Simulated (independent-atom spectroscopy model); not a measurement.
Calculated for a thin film: kinematic factor at the mean atomic weight, Rutherford cross section in the laboratory frame with L'Ecuyer screening, area = atoms × cross section. Energy loss, isotope splitting and nuclear resonances are left out, resolution is ideal, and atoms about as light as the ion give no peak. Conditions: 2.3 MeV ⁴He ions, scattering angle 170°.

Task: Which composition gives this spectrum?

```tsv
energy (keV)	relative intensity
1301	3.1
2051	53.6
2120	100.0
```

In this model the signal per atom, relative to the largest, is 0.0314 for the peak at 1301, 0.536 for the peak at 2051, 1.00 for the peak at 2120.

A. LaSi₂Pt₂
B. LaSi₂Pt
C. LaSiPt₃
D. LaSiPt

Result: D. Assignments: 1301 Si, 2051 La, 2120 Pt. Intensity over signal per atom gives Si 3.1/0.0314 ≈ 100, La 53.6/0.536 ≈ 100, Pt 100.0/1.00 ≈ 100, in the ratio 1 : 1 : 1.
